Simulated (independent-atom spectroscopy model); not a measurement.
Simulated ion backscattering from a thin film (Rutherford cross sections with L'Ecuyer screening, mean atomic weights, no energy loss or resonances); ideal resolution, and atoms about as light as the ion give no peak. Conditions: 2 MeV ⁷Li ions, scattering angle 170°.

Task: Which composition gives this spectrum?

| energy (keV) | relative intensity |
| --- | --- |
| 902 | 30.8 |
| 1443 | 25.8 |
| 1715 | 100.0 |

In this model the signal per atom, relative to the largest, is 0.0513 for the peak at 902, 0.258 for the peak at 1443, 1.00 for the peak at 1715.

A. Rb₂TaCl₅
B. RbTaCl₆
C. Rb₂TaCl₁₂
D. Rb₂TaCl₄

Result: B. Assignments: 902 Cl, 1443 Rb, 1715 Ta. Intensity over signal per atom gives Cl 30.8/0.0513 ≈ 600, Rb 25.8/0.258 ≈ 100, Ta 100.0/1.00 ≈ 100, in the ratio 6 : 1 : 1.
